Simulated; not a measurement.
A starting guess for Yb:

```yaml
crystal:
  lattice:
    - [0.00000, 2.74500, 2.74500]
    - [2.74500, 0.00000, 2.74500]
    - [2.74500, 2.74500, 0.00000]
  atoms:
    - { symbol: Yb, position: [0.00000, 0.00000, 0.00000], spin: 1.0 }
```

Q: What pressure does PBE+D3(BJ) (plane waves, PAW) find here?

A: -3.2 GPa.

Q: Cell and atoms are relaxed under the start's symmetry. What changes?

A: The volume shrinks by 20.3 % and the energy changes by -101 meV/atom; space group Fm-3m. Structure at the end of this first relaxation, on a coarse k-mesh:
```yaml
crystal:
  lattice:
    - [0.00000, 2.54539, 2.54539]
    - [2.54539, 0.00000, 2.54539]
    - [2.54539, 2.54539, 0.00000]
  atoms:
    - { symbol: Yb, position: [0.00000, 0.00000, 0.00000] }
```

Symmetry was held in the PBE+D3(BJ) relaxation. The workflow began spin-polarised and lost its moments. The 4f shell is in the valence. No Hubbard U is applied. The pairwise dispersion correction was not fitted to metals. Scalar-relativistic: spin–orbit coupling is off unless named, which matters more the heavier the elements.

Potentials: the earlier of the program's two PAW sets.
